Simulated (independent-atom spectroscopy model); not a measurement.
Data sheet for Cs₂KCrF₆ from an independent-atom model

Density 4.285 g/cm³ (from a cell in the Crystallography Open Database); formula mass 471 g/mol; mass fractions Cs 56.4 %, K 8.3 %, Cr 11.0 %, F 24.2 %.

**Electron backscattering and penetration.** Simulated by single-scattering Monte Carlo in a thick homogeneous target (6000 tracks per energy, so values carry statistical noise): Dirac partial-wave elastic cross sections of free atoms and continuous slowing down by the Joy-Luo formula, without straggling or secondary electrons. Tracks are followed down to 3 % of the beam energy or 100 eV, whichever is larger.

Beam tilt 0° from the normal.

| beam (keV) | backscatter coefficient | mean exit energy / beam energy | depth holding 99 % of tracks (nm) | median deposition depth (nm) | radius holding 90 % of exits (nm) |
| --- | --- | --- | --- | --- | --- |
| 7 | 0.32 | 0.70 | 400 | 120 | 210 |
| 10 | 0.30 | 0.69 | 700 | 220 | 380 |
| 25 | 0.31 | 0.70 | 3200 | 990 | 1800 |

**Microprobe k-ratios.** Simulated microprobe data: single-scattering Monte Carlo (8000 tracks, Dirac elastic cross sections, Joy-Luo stopping), k-ratios against notional pure-element standards, absorption on the way out, no fluorescence or Coster-Kronig feeding. H to Be give no line. Absorption of lines under 1 keV comes from tables that are poor there, so their k-ratios are uncertain by tens of per cent; lines near an edge of the matrix are ill-defined too.

Beam 25 keV at normal incidence, take-off angle 52.5°.

| line | mass share (%) | k-ratio | k / mass fraction | escaping fraction | mean depth (nm) |
| --- | --- | --- | --- | --- | --- |
| Cs Lα | 56.4 | 0.516 | 0.91 | 0.87 | 900 |
| K Kα | 8.3 | 0.0788 | 0.95 | 0.80 | 940 |
| Cr Kα | 11.0 | 0.0953 | 0.86 | 0.81 | 880 |
| F Kα | 24.2 | 0.0453 | 0.19 | 0.09 | 1000 |

Of two timed runs behind this (inputs of 10 atoms), the shorter took 1.3 s of wall time and the longer 1.6 s, on one thread of Intel Xeon at 2.6 GHz (Ice Lake). The hosts were shared with other jobs, which can slow a run.
